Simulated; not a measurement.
Input and command of a calculation (plane waves; scalar-relativistic PAW potentials unless the input names others):

```yaml
crystal:
  lattice:
    - [4.4259702319, 0.0, 0.0]
    - [0.0, 4.4259702319, 0.0]
    - [0.0, 0.0, 6.6844094037]
  atoms:
    - { symbol: K, position: [0.5, 0.5, 0.5] }
    - { symbol: Na, position: [0.0, 0.0, 0.0] }
    - { symbol: I, position: [0.5, 0.5, 0.0] }
    - { symbol: Cl, position: [-0.0199703891, -0.0199703891, 0.5] }
basis:
  ecutwfc: 420
  ecutrho_ratio: 6
kpoints:
  mp_grid: { grid: [6, 6, 4] }
hamiltonian:
  xc: pbesol
scf:
  occupations: { method: gaussian, width: 0.05 }
  algorithm: direct_min
output:
  forces: true
  eigenvalues: true
  stress: true
```

```bash
dft run input.yaml --threads 1 --pin off --max-ram 2560MiB --backend cpu --events-out ev --progress --plain --runs-dir out
```

Abridged log:
```
Pseudopotentials: kind: paw
Pseudopotential: K, paw, valence charge 9, recommended cutoff 420 eV (normal)
Pseudopotential: Na, paw, valence charge 9, recommended cutoff 420 eV (normal)
Pseudopotential: I, paw, valence charge 17, recommended cutoff 420 eV (normal)
Pseudopotential: Cl, paw, valence charge 7, recommended cutoff 420 eV (normal)
Functional definition: PBEsol
Crystal: 4 atoms, lattice volume = 130.942 Å³
Basis set: ecut = 420 eV, 2583 PW (Γ), exchange–correlation on 80×80×120 points (8 copies of the dense FFT grid, shifted against one another)
Bands: 26, of which v1, the nominal top of the filled ones, is band 21 counted from 1 (20 counted from 0)
Symmetry: 4 space group operations
Space group: Amm2 (ITA 38), of the structure as read, at distance tolerance 5.1e-5 Å
k-points: 39 of 144 (time reversal used)
Initial density: superposition of atomic densities (neutral atoms: chi_scale 0, normalization atom), corrected by the library's trained network
Initial wavefunctions: pseudopotential atomic-orbital guess
Functional: x = pbesol(κ = 0.804, μ = 0.12345679), c = pbesol(β = 0.046)
SCF iter   1: F=—  HF=-11491.241297 eV  |F-HF|=—  |Δ(HF+E_count)|=         —  Δρ=2.88e-3  dr2=1.27e-2  ethr=1.77e-3  ⟨swp⟩=13.4  Hψ=4683  notcnv=4
SCF iter   2: F=—  HF=-11491.240757 eV  |F-HF|=—  |Δ(HF+E_count)|=   5.40e-4  Δρ=1.84e-3  dr2=4.81e-3  ethr=3.03e-5  ⟨swp⟩=4.9  Hψ=3140  notcnv=0  defer=35
SCF iter   3: F=—  HF=-11491.238877 eV  |F-HF|=—  |Δ(HF+E_count)|=   1.88e-3  Δρ=4.45e-4  dr2=4.79e-4  ethr=1.12e-6  ⟨swp⟩=2.5  Hψ=3925  notcnv=0  defer=12
SCF iter   4: F=—  HF=-11491.238716 eV  |F-HF|=—  |Δ(HF+E_count)|=   1.61e-4  Δρ=3.23e-5  dr2=1.89e-6  ethr=1.12e-6  ⟨swp⟩=2.2  Hψ=1856  notcnv=0  defer=9
SCF iter   5: F=—  HF=-11491.238716 eV  |F-HF|=—  |Δ(HF+E_count)|=   5.73e-8  Δρ=8.61e-6  dr2=8.52e-8  ethr=4.51e-9  ⟨swp⟩=4.3  Hψ=2880  notcnv=0  defer=7
SCF iter   6: F=-11491.238716 eV  HF=-11491.238716 eV  |F-HF|=4.42e-9  |Δ(HF+E_count)|=   3.30e-8  Δρ=1.89e-6  dr2=5.60e-9  ethr=2.03e-10  ⟨swp⟩=3.2  Hψ=2190  notcnv=0  defer=7
the search or the solves at the SCF's close seem to have found levels that the self-consistency loop had missed (the run counts 1). By its estimate they hold under 1e-12 electrons; where the run keeps them, the occupations were computed again with them
SCF 1 converged in 6 iterations: F = -11491.238716 eV  dr2 = 5.60e-9
  Residual-converged pass: ⟨swp⟩=3.0  Hψ=2643  notcnv=0  max |occ|·‖R‖ = 6.3e-6 eV (tolerance 6.7e-6 eV) dr2=5.56e-9  dr2_onsite=2.19e-10  max |Δocc| = 0.0e0
SCF converged after 6 iterations
Stability not checked: this state was not tested for a lower state beside it, because a direct minimisation reached the state, and no test of it is asked (direct_minimisation; see scf.lower_state_search)
Free energy (F): -11491.238716 eV
Harris-Foulkes:  -11491.238716 eV  (|F-HF|=4.42e-9)
Internal energy: -11491.238716 eV  (E = F + TS)
E sigma→0 (E₀):  -11491.238716 eV
Fermi energy:    3.922806 eV
--- Forces (eV/Å), atoms counted from 1 ---
  atom   1  K     -0.10980470    -0.10980470     0.00000000
  atom   2  Na    -0.01288053    -0.01288053     0.00000000
  atom   3  I     -0.01378804    -0.01378804     0.00000000
  atom   4  Cl     0.13646751     0.13646751     0.00000000
--- Stress (GPa, compression-positive) ---
        0.091493       0.096976       0.000000
        0.096976       0.091493       0.000000
        0.000000       0.000000      -0.009139
  P = ⅓ Tr σ = 0.0579 GPa (0.579 kbar)
```

Apart from outputs and empty bands, the input differs from a reference run on usual settings in scf.algorithm: not typed → "direct_min"; basis.ecutrho_ratio: not typed → 6. The reference, at the same geometry (not necessarily relaxed), gave pressure 0.06 GPa, largest force 0.193 eV/Å, gap on the mesh 4.03 eV. This run converged in 6 SCF iterations (reference: 6) with an energy at zero smearing within 0.01 meV/atom of the reference's, pressure 0.06 GPa, largest force 0.193 eV/Å, gap on the mesh 4.03 eV.

It took 33 s on 1 thread of Arm Neoverse V1 (shared host), peak memory 0.53 GiB.